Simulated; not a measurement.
CdIr₂C₂: reading a single point

```
Cd C Ir
1.0
     6.38359    0.00000    0.00000
     0.00000    6.38359    0.00000
     0.00000    0.00000    3.21636
Cd C Ir
2 4 4
Direct
  0.00000 0.00000 0.00000
  0.50000 0.50000 0.00000
  0.17621 0.67621 0.50000
  0.32379 0.17621 0.50000
  0.82379 0.32379 0.50000
  0.67621 0.82379 0.50000
  0.38150 0.88150 0.00000
  0.11850 0.38150 0.00000
  0.61850 0.11850 0.00000
  0.88150 0.61850 0.00000
```

Level: r2SCAN, no spin polarisation; 500 eV; 6×6×10 Γ-centred mesh; fermi-dirac occupations (width 0.1 eV); the program, fixed geometry.

Contacts: Ir–Ir at 2.14 Å: least valence density 1.36 e/Å³ and ELF 0.41 there. C–Ir at 2.45 Å: least valence density 0.43 e/Å³ and ELF 0.38 there. Cd–Ir at 2.55 Å: least valence density 0.49 e/Å³ and ELF 0.26 there. Both are smooth PAW fields, read partly inside the augmentation spheres.
Stress: The pressure is 9.4 GPa (compression positive), so with the atoms held at these fractions the cell would first expand; the forces are large, so a full relaxation may end otherwise. The principal stresses -26.2, 27.3, 27.3 GPa differ, so its shape would change too.
Forces: The largest is on Ir9 (and as large on other atoms): 8.11 eV/Å, components (5.73, 5.73, 0.00). It makes 180° with the line to a nearest neighbour, Ir7 at 2.14 Å, pointing away from it.
Electronic structure: It is a metal, with about 6.3 states/eV a cell as the mean within 0.25 eV of the Fermi level, mostly Ir d (55 %) and C p (29 %).

Origin: a known structure type with other elements, at an estimated volume, so it need not be a known compound. Caveats: many states at the Fermi level without spin polarisation, so a magnetic state may lie lower; atoms or cell far from equilibrium.

Run time: the run behind this (10 atoms in its input) took 2.4 min of wall time on one thread (processor not recorded). The program was a development build.
